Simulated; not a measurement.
TaC:
```
TaC
1.0
    0.00000     2.20693     2.20693
    2.20693     0.00000     2.20693
    2.20693     2.20693     0.00000
Ta C
1 1
Direct
  0.00000   0.00000   0.00000
  0.50000   0.50000   0.50000
```

Relaxed with LDA. Special points in fractions of this cell's reciprocal vectors: Γ (0.000, 0.000, 0.000); X (0.500, 0.000, 0.500); U (0.625, 0.250, 0.625); K (0.375, 0.375, 0.750); L (0.500, 0.500, 0.500); W (0.500, 0.250, 0.750).

Problem. List the band energies nearest the Fermi level at these points for DFT-LDA with PAW potentials.

Solution. In eV from the Fermi level; about four levels below and three above (degenerate sets whole), none deeper than 8.9 eV; … stands for higher levels left out; points with the same levels are listed once.

```tsv
k	below	above
Γ	-1.36 -1.36 -1.36 -0.43 -0.43 -0.43	0.72 0.72 …
X	-4.66 -4.48 -1.67 -1.67	2.76 4.29 4.29
U	-5.93 -4.82 -3.84 -0.58	3.29 4.16 6.57
L	-8.84 -5.57 -5.57	2.85 2.85 3.87
W	-5.34 -4.96 -4.96	1.70 1.70 4.30
```

Space group Fm-3m (rock salt). The LDA relaxation kept the symmetry of its start. No spin polarisation was allowed. Scalar-relativistic: spin–orbit coupling is off unless named, which matters more the heavier the elements.

Potentials: the earlier of the program's two PAW sets. The files were generated under PBE; for other functionals the program regenerates the frozen cores, and for LDA and PBEsol the local potential too.
